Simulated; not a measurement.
## SnTe, first-principles data

SnTe:
```yaml
crystal:
  lattice:
    - [2.24504, 1.29617, 3.77392]
    - [-2.24504, 1.29617, 3.77392]
    - [0.00000, -2.59235, 3.77392]
  atoms:
    - { symbol: Sn, position: [0.23861, 0.23861, 0.23861] }
    - { symbol: Te, position: [0.76139, 0.76139, 0.76139] }
```

Space group R3m (No. 160); conventional cell a = b = 4.490 Å, c = 11.322 Å, α = β = 90.00°, γ = 120.00°.

Method: the unnamed program at the r²SCAN level (PAW). Structure relaxed to zero pressure with the same functional. Other levels are named where they apply.

### Cell and energy

Volume per atom: 32.95 Å³
Density: 6.21 g/cm³
Formation energy from the elements (no fitted shifts): -0.27 eV/atom

### Electronic structure

* **Band gap**: 0.41 eV (smallest direct gap 0.41 eV)
* **Valence-band maximum**: at L
* **Conduction-band minimum**: off the standard path, at k = (-0.008, -0.008, -0.500) in fractions of the reciprocal vectors
* **Hole effective mass**: 0.051, 0.066, 0.25 mₑ (principal values)
* **HSE06 gap on the r²SCAN cell**: 0.52 eV
* **Gap with spin–orbit coupling**: 0.28 eV (the band order may be inverted)
* **Z2 indices of the occupied bands with spin–orbit coupling**: 0;(000)

### Mechanics

* **Bulk modulus (Birch–Murnaghan fit)**: 28.7 GPa
* **Pressure derivative B′**: 8.4
* **Elastic constants (relaxed ions, GPa)**: C11 = 73.7, C12 = 16.5, C13 = 20.3, C14 = -15.2, C33 = 34.0, C44 = 24.5
* **Mechanical stability**: stable (all eigenvalues of C positive)
* **Hill bulk and shear moduli**: 31.0 and 19.9 GPa
* **Young's modulus**: 49.1 GPa
* **Poisson's ratio**: 0.24
* **Debye temperature from the elastic constants**: 184 K
* **Piezoelectric stress constants (proper, relaxed ions, C/m²)**: e15 = e24 = -4.48, e16 = e21 = 0.20, e22 = -0.20, e31 = e32 = -0.67, e33 = -3.38

### Phonons

- Highest zone-centre frequency (without LO–TO term) = 85 cm⁻¹
- Zone-centre stability = no imaginary mode at Γ

### Charges

Bader charges: Sn +0.68, Te -0.68 e

A made-up cell: these elements were put on the sites of a structure type; neither database checked (COD, Materials Project) lists it. It is not the phase usual at ambient conditions (space group No. 225). Symmetry was held in the r²SCAN relaxation. Signs of piezoelectric constants follow the polarity of the cell as given. The references are the lowest solids computed at this level, not always the standard phases. Spin–orbit coupling is left out wherever it is not named.

Potentials: the later of the program's two PAW sets.
